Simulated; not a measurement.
Al3Ga: stable or not

The cell was found from a structure generator's guess, not taken from experiment.

These are results of DFT PBE, scalar-relativistic, plane waves, PAW, not measurements. Plane waves to 420 eV, a 12×12×8 mesh through Γ for the 8-atom cell and 0.10 eV Gaussian smearing; no spin polarisation.

```yaml
crystal:
  lattice:
    - [5.72185, 0.00000, 0.00000]
    - [-2.86093, 4.95527, 0.00000]
    - [0.00000, 0.00000, 4.82651]
  atoms:
    - { symbol: Al, position: [0.16582, 0.33164, 0.25000] }
    - { symbol: Al, position: [0.66836, 0.83418, 0.25000] }
    - { symbol: Al, position: [0.16582, 0.83418, 0.25000] }
    - { symbol: Al, position: [0.83418, 0.66836, 0.75000] }
    - { symbol: Al, position: [0.33164, 0.16582, 0.75000] }
    - { symbol: Al, position: [0.83418, 0.16582, 0.75000] }
    - { symbol: Ga, position: [0.33333, 0.66667, 0.75000] }
    - { symbol: Ga, position: [0.66667, 0.33333, 0.25000] }
```

The zero of energy is the elements' standard structures at the same level; no fitted shifts are applied.

Problem. These tests were run: energy against the elements; phonons at Γ. What do they show?

Solution.

```tsv
test	result
energy against the elements	+0.06 eV/atom
phonons at Γ	lowest optical mode 75 cm⁻¹
```

It fails one test: energy against the elements. It may still be a metastable minimum.

The run for the phonons used a 12×12×8 k mesh and Fermi–Dirac smearing of 0.15 eV. Another cell of Al3Ga relaxed alike, in Pm-3m, lies 21 meV/atom lower, so this cell isn't the stable form at this level.

Wall-clock times, where recorded: PBE single point (8 atoms), 1.9 s; PBE cell relaxation (4 runs, 4 to 8 atoms), 9.2 s to 1.7 min each; PBE phonon run, 8 min. They ran on one thread of Arm Neoverse V2. Launch command: `dft run input.yaml --threads 1 --pin off --max-ram 2560MiB --backend cpu --events-out ev --progress --plain --runs-dir out`. The times give a sense of scale, and aren't a controlled comparison. The hosts were shared, and the program was a development build.
